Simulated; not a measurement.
An unnamed-code run. Input:

Unnamed-code input:
```yaml
crystal:
  lattice:
    - [-1.7194924165, 1.7194924165, 5.7990495758]
    - [1.7194924165, -1.7194924165, 5.7990495758]
    - [1.7194924165, 1.7194924165, -5.7990495758]
  atoms:
    - { symbol: Nb, position: [0.2487690295, 0.2487690295, 0.0] }
    - { symbol: Nb, position: [0.9987690295, 0.4987690295, 0.5] }
    - { symbol: As, position: [0.6672309705, 0.6672309705, 0.0] }
    - { symbol: As, position: [0.4172309705, 0.9172309705, 0.5] }
kpoints:
  mp_grid: { grid: [17, 17, 17] }
basis: { xc_grid: 2 }
hamiltonian:
  xc: pbesol
  pseudopotentials: { kind: paw }
scf:
  occupations: { method: gaussian, width: 0.05 }
relax:
  f_tol: 0.002
  max_steps: 60
  cell: { stress_tol: 0.015 }
output: { eigenvalues: true }
```

Output (shortened):

```
Relaxation: its limit of steps is 60 (relax.max_steps)
basis.fft_grid_basis auto: the FFT boxes are laid along the combinations [[1, 0, 1], [0, 1, 1], [0, 0, 1]] of the cell's own vectors, 3.439, 3.439 and 6.288 Å …
Pseudopotentials: kind: paw
Pseudopotential: Nb, paw, valence charge 13
Pseudopotential: As, paw, valence charge 15
Functional definition: PBEsol
Crystal: 4 atoms, lattice volume = 68.583 Å³
Basis set: ecut = 420 eV, 1363 PW (Γ), FFT grids on a1+a3, a2+a3, a3, exchange–correlation on 48×48×90 points (8 copies of the dense FFT grid, shifted against one another)
Bands: 34, of which v1, the nominal top of the filled ones, is band 28 counted from 1 (27 counted from 0)
Symmetry: 8 space group operations
Space group: I41md (ITA 109), of the structure as read, at distance tolerance 4.1e-5 Å
k-points: 405 of 4913 (time reversal used)
PAW frozen core: Nb, regenerated for the run's functional, and the local potential with it
PAW frozen core: As, regenerated for the run's functional, and the local potential with it
Initial wavefunctions: pseudopotential atomic-orbital guess
Eigensolver: davidson
Functional: x = pbesol(κ = 0.804, μ = 0.12345679012345678), c = pbesol(β = 0.046)
all-band conjugate gradients solve this SCF's bands
SCF 1 converged in 7 iterations: F = -18619.971986 eV  dr2 = 1.12e-8
relax step   1: F+E_penalty+E_count = -18619.97198602 eV  Δ(F+E_penalty+E_count) = +0.000e0 eV  max|allowed force component| = 3.301e-3 eV/Å  Δτ_max = 0.0000 Å  P = -0.028 GPa  Ω = 68.583 Å³  (7 SCF iters, dr2 threshold 1.00e-7 eV, accepted)
density extrapolation: transplant  |δρ|_rms = 4.098e-2 e/Å³  SAD shift = 2.355e-3 e/Å³
Crystal: 4 atoms, lattice volume = 68.555 Å³
Initial density: handed on by an earlier stage of this run
Initial wavefunctions: those handed on with the density
SCF 2 converged in 6 iterations: F = -18619.971990 eV  dr2 = 5.62e-11
relax step   2: F+E_penalty+E_count = -18619.97198990 eV  Δ(F+E_penalty+E_count) = -3.884e-6 eV  max|allowed force component| = 2.036e-3 eV/Å  Δτ_max = 0.0004 Å  P = +0.033 GPa  Ω = 68.555 Å³  energy of the carried Pulay correction = +4.393e-6 eV  (6 SCF …
density extrapolation: transplant  |δρ|_rms = 4.099e-2 e/Å³  SAD shift = 1.144e-3 e/Å³
Crystal: 4 atoms, lattice volume = 68.570 Å³
SCF 3 converged in 7 iterations: F = -18619.971991 eV  dr2 = 3.75e-13
relax step   3: F+E_penalty+E_count = -18619.97199133 eV  Δ(F+E_penalty+E_count) = -5.315e-6 eV  max|allowed force component| = 2.020e-4 eV/Å  Δτ_max = 0.0002 Å  P = +0.001 GPa  Ω = 68.570 Å³  energy of the carried Pulay correction = +2.061e-6 eV  (7 SCF iters, accepted)
Crystal: 4 atoms, lattice volume = 68.570 Å³
Initial wavefunctions: pseudopotential atomic-orbital guess (no wavefunctions were taken with the density)
SCF 4 converged in 7 iterations: F = -18619.971989 eV  dr2 = 2.52e-16
relax step   4: F+E_penalty+E_count = -18619.97198913 eV  Δ(F+E_penalty+E_count) = +2.204e-6 eV  max|allowed force component| = 2.018e-4 eV/Å  Δτ_max = 0.0000 Å  P = +0.001 GPa  Ω = 68.570 Å³  stress off target by 1.37e-3 GPa  SCF on the basis re-selected at …
SCF converged after 7 iterations
Stability not checked: this state was not tested for a lower state beside it, because too few of the mixer's solves of this state at the end of the SCF gave a …
Free energy (F): -18619.971989 eV
Harris-Foulkes:  -18619.971989 eV  (|F-HF|=3.64e-12)
Internal energy: -18619.971310 eV  (E = F + TS)
E sigma→0 (E₀):  -18619.971650 eV
Entropy (-TS):   -0.000679 eV (-0.170 meV/atom)
Fermi energy:    16.450990 eV
--- Per-component energies (eV) ---
  E_band       = -475.018187
  E_kinetic    = 1000.224564
  E_local      = -4293.658108  (includes V_loc(G=0)·N_el)
  E_nonlocal   = -1092.833212
  E_hartree    = 2128.231618
  E_xc         = -509.359767
  E_vxc        = -587.669609  (∫ρ·V_xc dr)
  E_paw        = -9623.112151  (= ΣΔE_a)
  E_vpaw       = 242.454919  (= ΣTr[D̂ρ^β])
  E_aug_tail   = 0.000024  (compensation charges beyond the density's cutoff)
  E_ewald      = -6231.774553
  E_core_change = 2.310275  (= ΣΔE_core)
  E_smearing   = -0.000679  (= −TS)
  E_closure    =  0.000000  (closes the sum)
  Σ components = -18619.971989   (vs F -18619.971989, Δ=0.00e0)
--- Forces (eV/Å), atoms counted from 1 ---
  atom   1  Nb     0.00000000     0.00000000    -0.00020181
  atom   2  Nb     0.00000000     0.00000000    -0.00020181
  atom   3  As     0.00000000     0.00000000     0.00020181
  atom   4  As     0.00000000     0.00000000     0.00020181
  max |Σ_I F_I| component: 3.47e-9 eV/Å
--- Stress (GPa, compression-positive) ---
        0.000119       0.000000       0.000000
        0.000000       0.000119       0.000000
        0.000000       0.000000       0.001373
  P = ⅓ Tr σ = 0.0005 GPa (0.005 kbar)
  The stress holds the Pulay correction. Without it, at fixed plane waves, as pw.x and ABINIT print it: P = -0.0244 GPa
  The stress includes an estimate of the error left by incomplete SCF convergence (largest component  0.0000 GPa; it does not cover the PAW one-centre terms).
--- Band table (eV; the first three rows and the last of 405) ---
  k-point 0: bands = ["-38.5232", "-38.4917", "-19.0514", "-19.0514", "-19.0362", "-19.0319", "-19.0294", "-19.0278", "-19.0213", "-19.0211", "-19.0211", "-19.0181", "-14.7898", "-14.6656", "-14.6656", "-14.5144", "-14.5144", "-14.4505", "3.1287", "5.4555", …
  k-point 1: bands = ["-38.5220", "-38.4912", "-19.0517", "-19.0512", "-19.0359", "-19.0318", "-19.0301", "-19.0287", "-19.0216", "-19.0210", "-19.0200", "-19.0177", "-14.7857", "-14.6729", "-14.6713", "-14.5221", "-14.5194", "-14.4500", "3.2165", "5.4841", …
  k-point 2: bands = ["-38.5187", "-38.4896", "-19.0526", "-19.0505", "-19.0350", "-19.0325", "-19.0310", "-19.0307", "-19.0212", "-19.0207", "-19.0184", "-19.0167", "-14.7751", "-14.6934", "-14.6863", "-14.5428", "-14.5337", "-14.4498", "3.4688", "5.5573", …
  k-point 404: bands = ["-38.5072", "-38.5069", "-19.0533", "-19.0532", "-19.0332", "-19.0331", "-19.0291", "-19.0289", "-19.0204", "-19.0203", "-19.0191", "-19.0190", "-14.6860", "-14.6739", "-14.6224", "-14.6190", "-14.5106", "-14.5037", "4.1118", "4.1197", …
  band table: 34 of 34 bands, residual norms ≤ 1.0e-3 eV
--- Relaxed structure (3 steps of the walk, 2 accepted, 1 SCFs on fresh bases) ---
  F+E_penalty+E_count = -18619.97198913 eV   max|allowed force component| = 2.018e-4 eV/Å   (the final SCF, on the basis selected at the relaxed cell)
to start a new deck from the relaxed geometry:
  cell:  # Å, volume = 68.5699 Å³
    - [-1.7195269495325776, 1.7195269495325776, 5.79769823814724]
    - [1.7195269495325776, -1.7195269495325776, 5.79769823814724]
    - [1.7195269495325776, 1.7195269495325776, -5.79769823814724]
  atoms:
    - { symbol: Nb, position: [0.24874947613192488, 0.24874947613192488, 0.0] }
    - { symbol: Nb, position: [0.998749476131925, 0.498749476131925, 0.5] }
    - { symbol: As, position: [0.6672505238680753, 0.6672505238680753, 0.0] }
    - { symbol: As, position: [0.41725052386807515, 0.9172505238680753, 0.49999999999999994] }
```

Cost: very roughly 5 core-minutes on shared cores.

Space group I4_1md. The PBEsol relaxation kept the symmetry of its start. No spin polarisation was allowed. Scalar-relativistic: spin–orbit coupling is off unless named, which matters more the heavier the elements.

Potentials: the later of the program's two PAW sets.

The unnamed code is a plane-wave DFT program.
